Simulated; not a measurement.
LiGaO$_{2}$ in space group R-3m (No. 166; Ga on 3a, Li on 3b, O on 6c) under volume change, HSE06 (plane waves, PAW), shape and atoms relaxed at each volume.

| V (Å³/atom) | E − E(relaxed) (meV/atom) | P (GPa) | gap on the k-mesh (eV) |
|---|---|---|---|
| 8.000 | 35.3 | 15.56 | 6.71 |
| 8.264 | 14.8 | 9.51 | 6.45 |
| 8.528 | 3.5 | 4.36 | 6.21 |
| 8.791 | 0.0 | -0.02 | 5.96 |
| 9.055 | 3.2 | -3.78 | 5.73 |
| 9.319 | [?] | [?] | [?] |
| 9.582 | [?] | [?] | [?] |

Some entries are withheld; supply them.


- 9.319, E − E(relaxed) (meV/atom): 12.1
- 9.319, P (GPa): -6.98
- 9.319, gap on the k-mesh (eV): 5.51
- 9.582, E − E(relaxed) (meV/atom): 25.9
- 9.582, P (GPa): -9.73
- 9.582, gap on the k-mesh (eV): 5.29

What does a third-order Birch–Murnaghan fit give for V₀, B₀ and B′?

V₀ = 8.79 Å³/atom, B₀ = 135 GPa, B′ = 4.3.

How does the gap respond to pressure near equilibrium?

dE_g/d ln V ≈ -7.9 eV, so dE_g/dP = −(dE_g/d ln V)/B₀ ≈ 58 meV/GPa (for the gap sampled on this mesh).

The cell was built by putting these elements on the sites of the α-NaFeO$_{2}$ structure type, which is that of the known high-pressure polymorph of LiGaO$_{2}$. The ambient phase is another one, in space group No. 33. The HSE06 relaxation kept the symmetry of its start; whether a distortion lowers the energy is not shown. Spin–orbit coupling is left out wherever it is not named.

Potentials: the later of the program's two PAW sets.
